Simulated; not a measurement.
Relaxed-ion elastic tensor of Na2S (anti-fluorite, Fm-3m) in GPa (Voigt order), plane-wave PAW r²SCAN; density 1.88 g/cm³, 23.00 Å³ per atom.

```json
[
 {"": "1", "1": "57.9", "2": "17.2", "3": "17.2", "4": "0.0", "5": "0.0", "6": "0.0"},
 {"": "2", "1": "17.2", "2": "57.9", "3": "17.2", "4": "0.0", "5": "0.0", "6": "0.0"},
 {"": "3", "1": "17.2", "2": "17.2", "3": "57.9", "4": "0.0", "5": "0.0", "6": "0.0"},
 {"": "4", "1": "0.0", "2": "0.0", "3": "0.0", "4": "19.3", "5": "0.0", "6": "0.0"},
 {"": "5", "1": "0.0", "2": "0.0", "3": "0.0", "4": "0.0", "5": "19.3", "6": "0.0"},
 {"": "6", "1": "0.0", "2": "0.0", "3": "0.0", "4": "0.0", "5": "0.0", "6": "19.3"}
]
```

Problem. Is the crystal mechanically stable?

Solution. Yes: the smallest eigenvalue of C is 19.3 GPa.

Problem. Work out the Voigt, Reuss and Hill averages.

Solution. K_V = 30.7, K_R = 30.7, K_H = 30.7; G_V = 19.7, G_R = 19.7, G_H = 19.7 GPa.

Problem. Give Young's modulus, Poisson's ratio, Pugh's ratio and the universal anisotropy index.

Solution. E = 9KG/(3K + G) = 48.7 GPa; ν = 0.24; K/G = 1.56 (brittle by the Pugh limit of 1.75); A_U = 5G_V/G_R + K_V/K_R − 6 = 0.00.

Problem. Estimate the sound speeds and the Debye temperature.

Solution. v_l = √((K + 4G/3)/ρ) = 5510 m/s, v_t = √(G/ρ) = 3240 m/s, mean 3590 m/s; Θ = (h/k)(3n/4πV)^(1/3) v_m = 376 K.

Problem. Give the Zener ratio and Young's modulus along [100], [110] and [111].

Solution. A = 2C44/(C11 − C12) = 0.95; 1/E = S11 − 2(S11 − S12 − S44/2)Γ with Γ = 0, 1/4, 1/3 gives 50.0, 48.4, 47.8 GPa.

Problem. Solve the Christoffel equation for the three sound speeds along [100], [110], [111].

Solution. Eigenvalues of C_ijkl n_j n_l equal ρv². In km/s, slowest first: [100] 3.20, 3.20, 5.55; [110] 3.20, 3.29, 5.50; [111] 3.26, 3.26, 5.48.

The r²SCAN relaxation kept the symmetry of its start; of distortions, only those at the zone centre were tested.

Potentials: the later of the program's two PAW sets.
